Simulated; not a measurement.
BeSe (zinc blende), relaxed with PBEsol (plane waves, PAW): a = b = c = 5.1289 Å, α = β = γ = 90.00°.

gap (eV): 2.47
ΔH_f (eV/atom): -0.80
B₀ by P(V) fit (GPa): 79.5
K_Hill (GPa): 79.5
G_Hill (GPa): 53.9
ε∞: 6.11
electron conductivity mass (mₑ): 0.34
Θ_D (K): 453

Q: The same phase is relaxed and computed with r²SCAN in the same code. What are the cell and these values now?

A: a = b = c = 5.162 Å, α = β = γ = 90.00°.

* **gap (eV)**: 3.12
* **ΔH_f (eV/atom)**: -0.94
* **B₀ by P(V) fit (GPa)**: 79.7
* **K_Hill (GPa)**: 79.8
* **G_Hill (GPa)**: 56.9
* **ε∞**: 5.57
* **electron conductivity mass (mₑ)**: 0.34
* **Θ_D (K)**: 467

All cells were relaxed under the symmetry of their starts (and spin orders); stability against distortions was not tested throughout. Spin–orbit coupling is left out wherever it is not named.

Potentials: the later of the program's two PAW sets.

The program is a plane-wave DFT code.

Formation energies count from the lowest solids of the elements computed at the same level, not from gases.
